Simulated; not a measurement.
YOF (space group R-3m)

```xyz
6
Lattice="1.8688 1.0790 6.1912 -1.8688 1.0790 6.1912 0.0000 -2.1579 6.1912" Properties=species:S:1:pos:R:3 pbc="T T T"
Y      0.0000     0.0000    13.7778
Y      0.0000     0.0000     4.7957
O      0.0000     0.0000    11.5378
O      0.0000     0.0000     7.0356
F      0.0000     0.0000     2.4223
F      0.0000     0.0000    16.1512
```

Level of theory: LDA (plane waves to 420 eV, PAW, scalar-relativistic). Harmonic phonons by density-functional perturbation theory on a 8×8×8 k mesh, in cm⁻¹; i marks imaginary ones, q is in fractions of the reciprocal vectors of the cell shown, and the three acoustic modes at Γ are left out. The non-analytic (LO-TO) term is not included, so polar modes at Γ have their transverse values. YOF is run without spin polarisation. YOF was relaxed with its symmetry unable to fall.

Problem. Does any mode at Γ, L = (0.5, 0.0, 0.0), F = (0.5, 0.5, 0.0), T = (0.5, 0.5, 0.5) come out imaginary?

Solution. No imaginary mode at these points (lowest 79 cm⁻¹ at T = (0.5, 0.5, 0.5)); other wave vectors were not tested.

Problem. List the wavenumbers at Γ, L = (0.5, 0.0, 0.0), F = (0.5, 0.5, 0.0), T = (0.5, 0.5, 0.5), with degeneracies.

Solution. 
```
q                                                                                          wavenumbers (cm⁻¹)
-------------------  ----------------------------------------------------------------------------------------
Γ                                   140 (×2), 242 (×2), 250, 263, 316 (×2), 364, 431 (×2), 478 (×2), 482, 492
L = (0.5, 0.0, 0.0)  130, 168, 179, 184, 206, 225, 229, 265, 281, 305, 311, 326, 393, 411, 440, 477, 540, 578
F = (0.5, 0.5, 0.0)  127, 135, 161, 170, 173, 218, 230, 272, 300, 330, 338, 355, 385, 413, 419, 478, 539, 574
T = (0.5, 0.5, 0.5)   79 (×2), 121 (×2), 147, 193, 242 (×2), 312 (×2), 355, 428, 435 (×2), 476 (×2), 480, 584
```
